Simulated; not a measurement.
The relaxed structure here is a generated cell of ScF3: the first start was made by placing the elements on the sites of a structure type, and the end was not matched to a known phase here, so it may be hypothetical.

A structure of ScF3 relaxed with PBEsol (plane waves to 420 eV, PAW, scalar-relativistic); single points at other levels follow on the same geometry (PAW; HSE06 at 420 eV on a 6×6×6 k-mesh; no spin-orbit coupling). Space group Pm-3n (No. 223).

ScF3 is modelled in the cubic space group Pm-3n (No. 223), the A15 (Cr3Si type) structure, Pearson symbol cP8. Conventional cell: a = b = c = 4.189 Å, α = β = γ = 90.00°. F on 6c is coordinated by 4 Sc at 2.342 Å. Sc on 2a is coordinated by 12 F at 2.342 Å. (Neighbours: up to the widest gap in distance over summed covalent radii, below 1.35, at either atom; cation-cation and far metal-metal contacts left out.)

```
level   gap (eV)      kind  conduction minimum
------  --------  --------  ------------------
PBEsol      2.81  indirect                   M
HSE06       5.05         –                   M
```

HSE06 gaps come from a coarse mesh plus a few chosen points, so they may be too large. No spin polarisation in the result.

The run could not lower the symmetry of its start; a shaken copy of this end point relaxes with PBEsol to P-1 (No. 2), 509 meV/atom lower.
